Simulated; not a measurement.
MgSe (rock salt)

```yaml
crystal:
  lattice:
    - [0.00000, 2.75415, 2.75415]
    - [2.75415, 0.00000, 2.75415]
    - [2.75415, 2.75415, 0.00000]
  atoms:
    - { symbol: Se, position: [0.00000, 0.00000, 0.00000] }
    - { symbol: Mg, position: [0.50000, 0.50000, 0.50000] }
```

In each cell atom 2 (Mg, nearest neighbour Se at 2.754 Å; its periodic images, 3.9 Å or more away, move with it) moves by s·(-1.000, 0.000, 0.000) (towards the nearest neighbour), the rest being held.

All values below come from PBE (plane waves to 420 eV, PAW, scalar-relativistic). k mesh 8×8×8 (Γ-centred), Fermi-Dirac smearing 0.05 eV. Energies are smeared free energies. Left out: 2 of 11 points, with atoms too close for the PAW data. MgSe was relaxed with its symmetry unable to fall. The PAW data are the program's earlier set. ΔE is measured from the undisplaced structure.

```csv
s (Å),ΔE (meV/cell)
-0.664,withheld
-0.498,465
-0.332,153
-0.166,30
0.000,0
0.166,30
0.332,153
0.498,465
0.664,withheld
```

**Question.** Fit an even polynomial form (powers 2, 4) to the given rows and predict ΔE at s = -0.664.

**Answer.** Least squares on the 7 given rows: ΔE = (997.4)·s² + (3539)·s⁴, in meV/cell with s in Å; root-mean-square residual 0.1 meV/cell. At -0.664 the fit gives 1128 meV/cell; the calculation gives 1151 meV/cell, so the extrapolation is off by -23 (-2.0 %). The quadratic term alone would give 440 meV/cell.

(A displaced cell: forces are minus the slopes of the energy, force constants its curvatures, and phonons follow from these.)
